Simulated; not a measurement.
A starting guess for Pt:

```yaml
crystal:
  lattice:
    - [0.00000, 1.96000, 1.96000]
    - [1.96000, 0.00000, 1.96000]
    - [1.96000, 1.96000, 0.00000]
  atoms:
    - { symbol: Pt, position: [0.00000, 0.00000, 0.00000] }
```

### Question
What pressure does PBE+D3(BJ) (plane waves, PAW) find here?

### Answer
1.7 GPa.

### Question
Cell and atoms are relaxed under the start's symmetry. What changes?

### Answer
The volume grows by 0.6 % and the energy changes by 0 meV/atom; space group Fm-3m. Structure at the end of this first relaxation, on a 14×14×14 k-mesh:
```yaml
crystal:
  lattice:
    - [0.00000, 1.96393, 1.96393]
    - [1.96393, 0.00000, 1.96393]
    - [1.96393, 1.96393, 0.00000]
  atoms:
    - { symbol: Pt, position: [0.00000, 0.00000, 0.00000] }
```

The PBE+D3(BJ) relaxation kept the symmetry of its start. No spin polarisation was allowed. The pairwise dispersion correction was not fitted to metals. Scalar-relativistic: spin–orbit coupling is off unless named, which matters more the heavier the elements.

Potentials: the earlier of the program's two PAW sets.
